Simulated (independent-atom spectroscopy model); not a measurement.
# Ion backscattering of Er₂Pd₂Pb

Material: Er₂Pd₂Pb, density 11.642 g/cm³ (from a cell in the Crystallography Open Database). Simulated ion backscattering from a thin film (Rutherford cross sections with L'Ecuyer screening, mean atomic weights, no energy loss or resonances); ideal resolution, and atoms about as light as the ion give no peak.

Input settings:

```yaml
task: "rbs"
elements: ["Er", "Pd", "Pb"]
counts: [2, 2, 1]
density: 11.642   # g/cm^3
ion: "He"
ion_energy: 1.0   # MeV
scattering_angle: 170   # deg
```

Conditions: 1 MeV ⁴He ions, scattering angle 170°.

| energy (keV) | assignment | relative intensity | kinematic factor | cross section (b/sr) |
| --- | --- | --- | --- | --- |
| 861 | Pd | 46.2 | 0.8612 | 10.9 |
| 909 | Er | 100.0 | 0.9094 | 23.6 |
| 926 | Pb | 72.2 | 0.9262 | 34.1 |

Q: How do the shares of the listed intensity compare with the atomic fractions?

A: Er: 45.8 % of the intensity, 40.0 % of the atoms; Pb: 33.0 % of the intensity, 20.0 % of the atoms; Pd: 21.2 % of the intensity, 40.0 % of the atoms. The Rutherford cross section grows roughly as Z².
